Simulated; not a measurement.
N (P4_2/mnm), relaxed and computed with several functionals (plane waves, PAW).

| functional | a (Å) | c (Å) | V (Å³/atom) | gap (eV) |
|---|---|---|---|---|
| PBEsol | 4.476 | 5.809 | 29.09 | 7.42 |
| PBE | 4.479 | 5.797 | 29.08 | 7.42 |
| PBE+D3(BJ) | 4.089 | 5.339 | 22.31 | 6.98 |

Not the usual ambient phase: N, P4_2/mnm (N on 4f). Gas or liquid at ambient conditions: N, P4_2/mnm (N on 4f). Weakly bound layers, chains or molecules computed without a dispersion correction, so cells and soft constants are ill determined: N, P4_2/mnm (N on 4f) with PBEsol; N, P4_2/mnm (N on 4f) with PBE. All cells were relaxed under the symmetry of their starts (and spin orders); stability against distortions was not tested throughout.

Potentials: the later of the program's two PAW sets.

The program is a plane-wave DFT code.
